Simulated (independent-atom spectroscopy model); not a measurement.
# Li₄Cr₅WO₁₂: electron backscattering and penetration

Material: Li₄Cr₅WO₁₂, density 4.484 g/cm³ (from a DFT-relaxed cell). Monte Carlo simulation with 6000 electron tracks, free-atom Dirac elastic cross sections and the Joy-Luo stopping power; no straggling, secondaries or channelling.

Beam tilt 30° from the normal.

```
beam (keV)  backscatter coefficient  mean exit energy / beam energy  depth holding 99 % of tracks (nm)  median deposition depth (nm)  radius holding 90 % of exits (nm)
         2                     0.27                            0.67                                 50                            16                                 28
         7                     0.30                            0.67                                350                           110                                210
        50                     0.32                            0.70                               9200                          2800                               5500
```

Run: 1.7 s of CPU time on 1 thread of Intel(R) Xeon(R) Processor @ 2.60GHz (shared host), peak memory 0.87 GiB.
